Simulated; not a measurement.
An input (plane waves, PAW) for antifluorite-structured Ra2Ge that has something wrong with it:

```yaml
crystal:
  lattice:
    - [0.0, 4.1370218704, 4.1370218704]
    - [4.1370218704, 0.0, 4.1370218704]
    - [4.1370218704, 4.1370218704, 0.0]
  atoms:
    - { symbol: Xx, position: [0.25, 0.25, 0.25] }
    - { symbol: Ra, position: [0.75, 0.75, 0.75] }
    - { symbol: Ge, position: [0.0, 0.0, 0.0] }
basis:
  ecutwfc: 600
  ecutrho_ratio: 5
kpoints:
  mp_grid: { grid: [8, 8, 8] }
hamiltonian:
  xc: pbe
scf:
  occupations: { method: gaussian, width: 0.05 }
  max_iter: 60
output:
  forces: true
  stress: true
```

Launched as:
```sh
dft run input.yaml --threads 2 --pin off --max-ram 3072MiB --backend cpu --events-out ev --progress --plain --runs-dir out
```

Q: What is wrong with it?

A: An unknown element. Against the sound input: crystal.atoms[0].symbol: "Ra" → "Xx" (the cap on iterations is only a precaution).

What the program printed:

```
Error: YAML parse error: error: line 7 column 17: `Xx` is not an element symbol (H … Og, case-exact)
```

The input was refused before any iteration. Run time: 0.04 s on 2 threads of AMD EPYC 7R43 64-Core Processor (Zen 3) (shared host), peak memory 0.026 GiB. The run before the change (PBE, 600 eV, 8×8×8 mesh) gave:

```tsv
run	P (GPa)	gap on the mesh (eV)	cell moment (μB)	largest force component (eV/Å)
sound	0.0	metal	–	0.000
```

The start was a prototype's sites filled with these elements, not a measured cell.
